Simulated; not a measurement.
Level of theory: DFT PBE, scalar-relativistic, plane waves, PAW. Plane waves to 420 eV, a 6×6×4 mesh through Γ for the 3-atom cell and 0.02 eV Gaussian smearing; no spin polarisation.

Formation energies are uncorrected and count from the elements' standard states at the same level.

Task: Propose a candidate for a trigonal semiconductor that holds Si and 1 more element, with a gap near 1.6 eV, a formation energy near −0.07 eV/atom and about 39 Å³ per atom, in a cell of 3 atoms.

Result: SiI2, space group P-3m1 (No. 164). Around Si lie 6 I at 2.97 Å; I is surrounded by 3 Si at 2.97 Å.

```xyz
3
Lattice="4.2124 0.0000 0.0000 -2.1062 3.6481 0.0000 0.0000 0.0000 7.6413" Properties=species:S:1:pos:R:3 pbc="T T T"
Si    0.0000    0.0000    0.0000
I     0.0000    2.4321    5.9433
I     2.1062    1.2160    1.6979
```

The volume per atom is 39.1 Å³, the density is 4.0 g/cm³ and the formation energy is −0.070 eV/atom. The gap on the 6×6×4 mesh of the 3-atom cell is 1.61 eV.

The cell was found from a structure generator's guess, not taken from experiment. Other answers may fit too; this one was computed.

Weakly bound directions are ill-defined at this level, which has no dispersion term. These runs have no spin–orbit coupling, which can matter for I. Kohn–Sham gaps at this level usually fall short of measured ones. The missing spin–orbit coupling can work the other way here. The reference form of I is held partly by dispersion forces, which this level lacks. A later test with randomly moved atoms came back to the same energy, though modes that don't fit the test's cell weren't probed.

Wall-clock times with 3 atoms in the input, where recorded: PBE single point, 1.5 s; PBE cell relaxation (2 runs), 10 to 16 s each. They ran on one thread of Intel Xeon Platinum 8581C (Emerald Rapids). Launch command: `dft run input.yaml --threads 1 --pin off --max-ram 2560MiB --backend cpu --events-out ev --progress --plain --runs-dir out`. The times give a sense of scale, and aren't a controlled comparison. The hosts were shared, so the times are rough. The program was a development build.
